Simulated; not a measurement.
Mo$_{2}$NO$_{2}$:
```xyz
5
Lattice="3.1435 0.0000 0.0000 -1.5717 2.7223 0.0000 0.0000 0.0000 35.0000" Properties=species:S:1:pos:R:3 pbc="T T F"
O      0.0000     1.8149    15.4412
Mo     1.5717     0.9074    16.4633
N      0.0000     0.0000    17.5000
Mo     0.0000     1.8149    18.5367
O      1.5717     0.9074    19.5588
```
The run is spin-polarised and ferromagnetic, with small parallel moments of about 0.13 μB on the two Mo atoms.
The layer is periodic in x and y and isolated along z.

Relaxed with r²SCAN+D4.

Problem. All from r²SCAN+D4 in a plane-wave PAW code, unless another level is named. Give the electronic character.

Solution. metallic.

Problem. Give the work function.

Solution. 6.28 eV.

Space group P-3m1 (M2XT2 MXene (fcc sites)-type). The layer was typed in or built on a layer type; whether it exists free-standing was not checked. The cell was relaxed with r²SCAN+D4 under the symmetry of its start; whether a distortion lowers the energy is not shown. The final state is ferromagnetic, the only order run, not a proven ground state. Other orbital occupations within this spin state were not tried. No Hubbard U is applied.

Potentials: the later of the program's two PAW sets.
